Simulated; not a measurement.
Problem. Each is relaxed and computed with DFT-r²SCAN with PAW potentials. Which alone has a direct gap?
A. RbNdSe2, R-3m (Se on 6c, Nd on 3b, Rb on 3a)
B. CdSe2, Pa-3 (Cd on 4a, Se on 8c)
C. CdSe, wurtzite
D. Ba2CdMoO6, Fm-3m (Ba on 8c, Cd on 4b, Mo on 4a, O on 24e)

Solution. C, CdSe, wurtzite. CdSe: gap 1.10 eV (direct); CdSe2: gap 1.02 eV (indirect); RbNdSe2: gap 1.53 eV (indirect); Ba2CdMoO6: gap 2.67 eV (indirect). The 4f shell is in the valence, and the state reached may lie above the lowest one. Spin orders computed, not proven ground states: RbNdSe2, R-3m (Se on 6c, Nd on 3b, Rb on 3a) ferromagnetic. Standing as an ambient phase not checked: CdSe2, Pa-3 (Cd on 4a, Se on 8c); RbNdSe2, R-3m (Se on 6c, Nd on 3b, Rb on 3a); Ba2CdMoO6, Fm-3m (Ba on 8c, Cd on 4b, Mo on 4a, O on 24e). All cells were relaxed under the symmetry of their starts (and spin orders); stability against distortions was not tested throughout. Rows with no word on spin ran without spin polarisation. No Hubbard U is applied. Spin–orbit coupling is left out wherever it is not named.

Potentials: the later of the program's two PAW sets.
